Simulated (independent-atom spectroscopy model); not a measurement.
X-ray reflectivity of TiN / MoS₂ / InP

Simulated: specular X-ray reflectivity by Parratt recursion with Névot-Croce roughness and Henke factors; no beam divergence or background; θ is the grazing angle of incidence, not 2θ. Photon energy 8047.8 eV; layers from the top.

| layer | density (g/cm³) | thickness (nm) | roughness of its top (nm) |
| --- | --- | --- | --- |
| TiN | 5.03 | 4.28 | 0.32 |
| MoS₂ | 4.75 | 22.2 | 0.25 |
| InP | 4.81 | substrate | 0.33 |

(θ (°), log₁₀ R): (0.090, -0.02), (0.130, -0.02), (0.170, -0.04), (0.210, -0.05), (0.250, -0.07), (0.290, -0.14), (0.330, -0.70), (0.370, -1.03), (0.410, -1.32), (0.450, -1.57), (0.490, -1.69), (0.530, -1.87), (0.570, -2.07), (0.610, -2.17), (0.650, -2.27), (0.690, -2.45), (0.730, -2.59), (0.770, -2.66), (0.810, -2.77), (0.850, -2.93), (0.890, -3.05), (0.930, -3.10), (0.970, -3.19), (1.010, -3.34), (1.050, -3.43), (1.090, -3.45), (1.130, -3.53), (1.170, -3.65), (1.210, -3.71), (1.250, -3.71), (1.290, -3.76), (1.330, -3.86), (1.370, -3.91), (1.410, -3.90), (1.450, -3.95), (1.490, -4.04), (1.530, -4.10), (1.570, -4.10), (1.610, -4.15), (1.650, -4.25), (1.690, -4.32), (1.730, -4.34), (1.770, -4.39), (1.810, -4.50), (1.850, -4.59), (1.890, -4.61), (1.930, -4.65), (1.970, -4.76), (2.010, -4.86), (2.050, -4.88), (2.090, -4.90), (2.130, -4.99), (2.170, -5.07), (2.210, -5.07), (2.250, -5.06), (2.290, -5.13), (2.330, -5.20), (2.370, -5.20), (2.410, -5.18), (2.450, -5.24)

The reflectivity stays below one half from 0.33° on. Away from its ends the grid shows no minima deeper than 0.02 in log₁₀ R, and log₁₀ R is -5.2 at 2.45°.
